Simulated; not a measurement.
FeBiO3:
```
FeBiO3
1.0
    2.78768     1.60947     4.66583
   -2.78768     1.60947     4.66583
    0.00000    -3.21893     4.66583
Fe Bi O
2 2 6
Direct
  0.02111   0.02111   0.02111
  0.52111   0.52111   0.52111
  0.73844   0.73844   0.73844
  0.23844   0.23844   0.23844
  0.30971   0.78357   0.78357
  0.78357   0.78357   0.30971
  0.78357   0.30971   0.78357
  0.80971   0.28357   0.28357
  0.28357   0.28357   0.80971
  0.28357   0.80971   0.28357
```
The run started spin-polarised and ended antiferromagnetic; the cell above is the magnetic cell, twice the chemical one.

Relaxed with PBEsol.

Question: Give the optical modes at the zone centre with their infrared activity from DFPT, PBEsol in a plane-wave PAW code.

Answer: Transverse frequencies, without the LO–TO term; a row sums one degenerate level.

```tsv
ω (cm⁻¹)	degeneracy	IR ((D/Å)²/amu)	activity
150i	1	0.00	IR-inactive
39i	2	0.00	IR-inactive
107	1	0.00	IR-inactive
113	1	0.00	IR-inactive
118	2	37.22	IR
192	1	0.72	IR
195	2	0.00	IR-inactive
244	2	70.33	IR
249	2	0.00	IR-inactive
265	1	0.00	IR-inactive
371	1	60.42	IR
372	2	0.00	IR-inactive
405	2	33.83	IR
448	2	0.00	IR-inactive
493	1	0.00	IR-inactive
518	2	60.31	IR
600	1	1.32	IR
622	1	0.00	IR-inactive
```

Question: How high does the top mode go among those that the LO–TO term moves?

Answer: 576 cm⁻¹ for q along x, 576 cm⁻¹ for q along y, 603 cm⁻¹ for q along z.

Space group R3m. The workflow started from a Materials Project entry (that database holds measured and hypothetical structures alike); the Crystallography Open Database copy checked does not list it. It is not the phase usual at ambient conditions (space group No. 161). Symmetry was held in the PBEsol relaxation, as lowered by the spin order. At this level the phase is dynamically unstable (imaginary phonons). The final state is antiferromagnetic, chosen from 5 collinear starts compared on coarse meshes (ties went to the first, and starts can fall back to one state), not a proven ground state. No Hubbard U is applied. Scalar-relativistic: spin–orbit coupling is off unless named, which matters more the heavier the elements.

Potentials: the earlier of the program's two PAW sets. The files were generated under PBE; for other functionals the program regenerates the frozen cores, and for LDA and PBEsol the local potential too.
